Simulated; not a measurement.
In the unnamed program at the PBE level (PAW), SiCO4 in the tetragonal phase (I-4; Si on 2a, C on 2c, O on 8g) relaxes to a = 4.427 Å, c = 6.601 Å. Si has 4 nearest neighbours from 1.64 Å (tetrahedral); C has 4 nearest neighbours from 1.39 Å (tetrahedral). Its formation energy from the elements is -1.78 eV/atom, with no fitted shifts.

It is gapped at this level: 6.89 eV (indirect). The valence maximum lies at M and the conduction minimum at Γ. Electrons at the band edge weigh 0.56 mₑ (isotropic).

An equation-of-state fit gives a bulk modulus of 65.3 GPa.

The start of the workflow was typed in or built on a structure type; neither database checked (COD, Materials Project) lists it. Whether it is the stable phase at ambient conditions was not checked. The PBE relaxation kept the symmetry of its start; whether a distortion lowers the energy is not shown. The volume moved by 18 % from the start of the relaxation. The references are the lowest solids computed at this level, not always the standard phases (solids in place of the gases).

Potentials: the earlier of the program's two PAW sets.
